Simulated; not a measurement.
**Stress against strain in Rh**

```
CELL_PARAMETERS angstrom
0.00000 1.90155 1.90155
1.90155 0.00000 1.90155
1.90155 1.90155 0.00000
ATOMIC_POSITIONS crystal
Rh 0.00000 0.00000 0.00000
```

The cell comes from COD entry 9008482, which wasn't checked; take it as a given geometry.

Theory: DFT, PBEsol, all-electron LAPW, scalar-relativistic.

Numerical set-up: a Γ-centred 16×16×16 k mesh, Fermi–Dirac smearing of 0.08 eV, basis error target 1 meV/atom, no spin polarisation.

The strain is applied along the Cartesian axes of the cell as listed (γ is the engineering shear, twice εxy = εyz = εzx). Fractional coordinates are held (clamped ions).

σ is the change of stress from the unstrained cell, whose pressure is -4.89 GPa (positive in compression); in σ tension is positive, so slopes are stress–strain coefficients at that pressure. In a metal the k mesh adds noise.

Only quantities that a quadratic follows smoothly over the whole series are listed; rougher ones are left out.

```csv
γ,σxy (GPa)
-0.0300,-5.96
-0.0200,-3.96
0.0000,0.00
0.0100,1.94
0.0200,3.86
0.0300,5.77
```

**Question.** Fit the series and read off the stiffness at zero strain.

**Answer.** Least-squares fits y = p0 + p1 x + p2 x² to the rows give σxy (GPa): p1 = 195, p2 = -100. So C44 (clamped ions) = 195 GPa.

**Question.** One run, at γ = -0.0100, is withheld. Predict its row.

**Answer.** The fits give -1.97; the run gave -1.97.

Run times: 7 timed runs behind this took 19 to 30 s of wall time each (median 29 s), on one thread of Arm Neoverse V1 or Arm Neoverse V2. Launch command: `dft run input.yaml --threads 1 --pin off --max-ram 3072MiB --backend cpu --events-out ev --progress --plain --runs-dir out`. The hosts were shared, and the program was a development build.
